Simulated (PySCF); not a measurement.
# What different calculations give for the cation F3Ge+ (charge +1, closed-shell singlet, SMILES F[Ge+](F)F)

**Molecular properties.** Highest occupied level: -17.75 eV (PBE/def2-TZVPD, PySCF) [1]. Highest occupied level: -19.96 eV (PBE0/def2-TZVPD, PySCF) [2]. Highest occupied level: -18.28 eV (r2SCAN/def2-TZVPD, PySCF) [1]. Mean static polarisability: 23.8 bohr³ (PBE/def2-TZVPD, PySCF) [1]. Mean static polarisability: 21.8 bohr³ (PBE0/def2-TZVPD, PySCF) [2]. Mean static polarisability: 22.7 bohr³ (r2SCAN/def2-TZVPD, PySCF) [1]. Orbital gap: 5.63 eV (PBE/def2-TZVPD, PySCF) [1]. Orbital gap: 9.01 eV (PBE0/def2-TZVPD, PySCF) [2]. Orbital gap: 6.44 eV (r2SCAN/def2-TZVPD, PySCF) [1].

[1] gas phase, geometry B3LYP-D3(BJ)/def2-SVP. [2] gas phase, geometry PBE0-D3(BJ)/def2-SVP.

Each value carries the errors of the level beside it; levels differ from row to row.
